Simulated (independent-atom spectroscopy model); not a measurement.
Simulated microprobe data: single-scattering Monte Carlo (8000 tracks, Dirac elastic cross sections, Joy-Luo stopping), k-ratios against notional pure-element standards, absorption on the way out, no fluorescence or Coster-Kronig feeding. H to Be give no line.

Problem. At 20 keV and take-off angle 52.5° a compound of density 3.762 g/cm³ gives the k-ratios Mg Kα 0.0372, Mn Kα 0.0710, In Lα 0.408, S Kα 0.337. It holds only these elements. What is its simplest formula?

Solution. The composition follows by iterating the matrix correction: Mg₂MnIn₃S₈, with mass fractions Mg 6.9 %, Mn 7.8 %, In 48.9 %, S 36.4 %. The matrix corrections, mass fraction over k-ratio, are Mg 1.86, Mn 1.10, In 1.20, S 1.08; the escaping fractions of the generated X-rays are Mg 0.39, Mn 0.90, In 0.81, S 0.77.

Run: 0.65 s of CPU time on 1 thread of Intel(R) Xeon(R) Processor @ 2.60GHz (shared host), peak memory 0.87 GiB. The time includes the standards where they had not yet been cached.
